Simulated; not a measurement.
Simulated powder pattern, Mo Kα, λ = 0.71073 Å (kinematic, ideal powder, no thermal factors, no anomalous dispersion; the 30 strongest lines at most, above 1 %, up to 2θ = 45°):

| 2θ (°) | d (Å) | I/Imax (%) |
|---|---|---|
| 8.15 | 5.004 | 29 |
| 12.78 | 3.193 | 100 |
| 13.70 | 2.979 | 17 |
| 14.34 | 2.847 | 12 |
| 15.58 | 2.622 | 4.2 |
| 16.52 | 2.474 | 22 |
| 19.89 | 2.058 | 7.7 |
| 20.34 | 2.013 | 22 |
| 20.81 | 1.968 | 5.4 |
| 21.24 | 1.928 | 41 |
| 21.94 | 1.867 | 6.8 |
| 24.09 | 1.703 | 33 |
| 25.36 | 1.619 | 3.8 |
| 25.61 | 1.603 | 14 |
| 25.72 | 1.597 | 5.2 |
| 28.59 | 1.439 | 6.2 |
| 28.92 | 1.423 | 7.1 |
| 31.46 | 1.311 | 3.3 |
| 31.73 | 1.300 | 6.8 |
| 32.13 | 1.284 | 3.3 |
| 32.42 | 1.273 | 3.2 |
| 32.72 | 1.261 | 4.0 |
| 32.92 | 1.254 | 12 |
| 36.16 | 1.145 | 13 |
| 37.75 | 1.098 | 6.5 |
| 37.98 | 1.092 | 7.3 |
| 39.01 | 1.064 | 3.4 |
| 43.25 | 0.964 | 3.7 |
| 43.46 | 0.960 | 4.4 |
| 44.38 | 0.941 | 4.2 |

The pattern belongs to a structure relaxed with HSE06 (plane waves, PAW).

The compound is CdSiP2.

Give the crystal system and the lattice parameters.

tetragonal, I-42d; a = 5.693 Å, c = 10.487 Å.

The cell was relaxed with HSE06 under the symmetry of its start.

Potentials: the later of the program's two PAW sets.
